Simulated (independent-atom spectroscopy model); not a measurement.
Calculated thin-foil intensities (RBEB ionisation, xraylib yields and rates) for an ideal detector. Only a fixed set of main lines is modelled (Kα, Kβ; from Sc Lℓ, Lη, Lα, Lβ1-4,6,15, Lγ1-3; from Gd Mα and Mβ, which are rough), and Siegbahn partners within 80 eV are merged at their weighted mean. Lines under 0.5 % are left out. Conditions: 300 keV beam, spectrum up to 40 keV.

Problem. Which composition gives this spectrum?

```tsv
energy (keV)	relative intensity
0.811	3.1
0.831	0.72
0.929	49.3
0.949	12.7
1.023	2.5
1.037	4.9
1.068	1.9
1.188	100.0
1.219	42.3
1.291	5.5
4.453	1.9
4.929	0.59
5.031	49.0
5.489	21.7
5.497	3.3
5.593	5.0
5.851	8.0
6.327	3.6
6.610	1.9
8.041	49.9
8.905	6.7
9.876	89.8
10.980	12.9
35.550	3.4
36.026	6.2
```

In this model the signal per atom, relative to the largest, is 0.999 for the peak at 8.041, 1.00 for the peak at 1.188, 0.979 for the peak at 5.031.

A. PrCuGe₂
B. Pr₂Cu₂Ge
C. PrCu₂Ge₂
D. PrCuGe

Solution. A. Assignments: 0.811 Cu Lℓ, 0.831 Cu Lη, 0.929 Cu Lα1,2, 0.949 Cu Lβ1, 1.023 Cu Lβ3,4, 1.037 Ge Lℓ, 1.068 Ge Lη, 1.188 Ge Lα1,2, 1.219 Ge Lβ1, 1.291 Ge Lβ3,4, 4.453 Pr Lℓ, 4.929 Pr Lη, 5.031 Pr Lα1,2, 5.489 Pr Lβ1, 5.497 Pr Lβ4, 5.593 Pr Lβ3, 5.851 Pr Lβ2,15, 6.327 Pr Lγ1, 6.610 Pr Lγ2,3, 8.041 Cu Kα1,2, 8.905 Cu Kβ1,3, 9.876 Ge Kα1,2, 10.980 Ge Kβ1,3, 35.550 Pr Kα2, 36.026 Pr Kα1. Intensity over signal per atom gives Cu 49.9/0.999 ≈ 50, Ge 100.0/1.00 ≈ 100, Pr 49.0/0.979 ≈ 50, in the ratio 1 : 2 : 1.
